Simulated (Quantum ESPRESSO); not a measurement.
SnF$_{4}$ has the tetragonal space group I4/mmm (No. 139), Pearson symbol tI10. Cell: a = 4.1359 Å, b = 4.1359 Å, c = 8.0912 Å, α = 90.00°, β = 90.00°, γ = 90.00°. F1 on 4e is coordinated by 1 Sn at 1.903 Å. F2 on 4c is coordinated by 2 Sn at 2.068 Å (linear). Sn on 2a is coordinated by 2 F at 1.903 Å and 4 F at 2.068 Å (octahedral). (Neighbours: up to the widest gap in distance over summed covalent radii, below 1.35, at either atom; cation-cation contacts left out.)
(The calculation used a cell of 5 atoms; values per cell refer to that cell.)

Cell and atoms were relaxed with PBE+D3(BJ) from Materials Project entry mp-2706, within its symmetry.

**Question.** What does norm-conserving PBEsol (Quantum ESPRESSO, 84 Ry, with spin-orbit coupling) give for the electronic structure near the Fermi level?

**Answer.** The PBEsol gap is indirect, 3.08 eV, from X to Γ; the smallest direct gap is 3.29 eV.
